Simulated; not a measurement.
Relaxed-ion elastic tensor of SiC (rock salt, Fm-3m) in GPa (Voigt order), DFT-r²SCAN with PAW potentials; density 4.08 g/cm³, 8.17 Å³ per atom.

```
439  177  177  0.0  0.0  0.0
177  439  177  0.0  0.0  0.0
177  177  439  0.0  0.0  0.0
0.0  0.0  0.0  385  0.0  0.0
0.0  0.0  0.0  0.0  385  0.0
0.0  0.0  0.0  0.0  0.0  385
```

Q: Is the crystal mechanically stable?

A: Yes: the smallest eigenvalue of C is 262 GPa.

Q: Work out the Voigt, Reuss and Hill averages.

A: K_V = 265, K_R = 265, K_H = 265; G_V = 284, G_R = 217, G_H = 250 GPa.

Q: Give Young's modulus, Poisson's ratio, Pugh's ratio and the universal anisotropy index.

A: E = 9KG/(3K + G) = 571 GPa; ν = 0.14; K/G = 1.06 (brittle by the Pugh limit of 1.75); A_U = 5G_V/G_R + K_V/K_R − 6 = 1.54.

Q: Estimate the sound speeds and the Debye temperature.

A: v_l = √((K + 4G/3)/ρ) = 12100 m/s, v_t = √(G/ρ) = 7840 m/s, mean 8600 m/s; Θ = (h/k)(3n/4πV)^(1/3) v_m = 1270 K.

Q: Give the Zener ratio and Young's modulus along [100], [110] and [111].

A: A = 2C44/(C11 − C12) = 2.94; 1/E = S11 − 2(S11 − S12 − S44/2)Γ with Γ = 0, 1/4, 1/3 gives 337, 587, 778 GPa.

Q: Solve the Christoffel equation for the three sound speeds along [100], [110], [111].

A: Eigenvalues of C_ijkl n_j n_l equal ρv². In km/s, slowest first: [100] 9.72, 9.72, 10.38; [110] 5.67, 9.72, 13.05; [111] 7.28, 7.28, 13.82.

This is a known high-pressure phase of the composition, computed here at zero pressure and temperature. The cell was relaxed with r²SCAN under the symmetry of its start; its stability against distortions is not shown here. Its formation energy is positive at this level, so at zero pressure the phase is metastable at best. As this level gives no gap, shear constants depend on the k-mesh and smearing (Fermi–Dirac, 0.1 eV here).

Potentials: the later of the program's two PAW sets.
